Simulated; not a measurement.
Relaxed-ion elastic tensor of AlCl3 in space group C2/m (No. 12; Al on 4g, Cl on 4i, Cl on 8j) in GPa (Voigt order), DFT-LDA with PAW potentials; density 2.64 g/cm³, 21.00 Å³ per atom.

```
76.9  23.2   5.2   0.0   0.8   0.0
23.2  78.1   4.8   0.0  -1.3   0.0
 5.2   4.8  26.3   0.0  -0.4   0.0
 0.0   0.0   0.0   5.1   0.0  -1.3
 0.8  -1.3  -0.4   0.0   5.2   0.0
 0.0   0.0   0.0  -1.3   0.0  27.0
```

Problem. Is the crystal mechanically stable?

Solution. Yes: the smallest eigenvalue of C is 5.0 GPa.

Problem. Work out the Voigt, Reuss and Hill averages.

Solution. K_V = 27.5, K_R = 19.5, K_H = 23.5; G_V = 17.3, G_R = 9.4, G_H = 13.4 GPa.

Problem. Give Young's modulus, Poisson's ratio, Pugh's ratio and the universal anisotropy index.

Solution. E = 9KG/(3K + G) = 33.7 GPa; ν = 0.26; K/G = 1.76 (near the Pugh limit of 1.75, no verdict); A_U = 5G_V/G_R + K_V/K_R − 6 = 4.63.

Problem. Estimate the sound speeds and the Debye temperature.

Solution. v_l = √((K + 4G/3)/ρ) = 3960 m/s, v_t = √(G/ρ) = 2250 m/s, mean 2500 m/s; Θ = (h/k)(3n/4πV)^(1/3) v_m = 270 K.

Problem. Solve the Christoffel equation for the three sound speeds along x, y, z.

Solution. Eigenvalues of C_ijkl n_j n_l equal ρv². In km/s, slowest first: x 1.40, 3.20, 5.40; y 1.38, 3.20, 5.44; z 1.39, 1.40, 3.16.

Problem. How much does each axis shrink under pressure?

Solution. Linear compressibilities β_i = Σ_j S_ij (j = 1 to 3): x 8.1, y 8.3, z 35 per TPa.

The workflow started from a Materials Project entry (that database holds measured and hypothetical structures alike); the Crystallography Open Database files this formula in space group No. 12, but the cells were not matched. Whether it is the stable phase at ambient conditions was not checked. The LDA relaxation kept the symmetry of its start; phonons on a q-mesh show no instability. A crystal of weakly bound layers computed without a dispersion correction: the cell and the soft elastic constants depend strongly on that.

Potentials: the later of the program's two PAW sets.
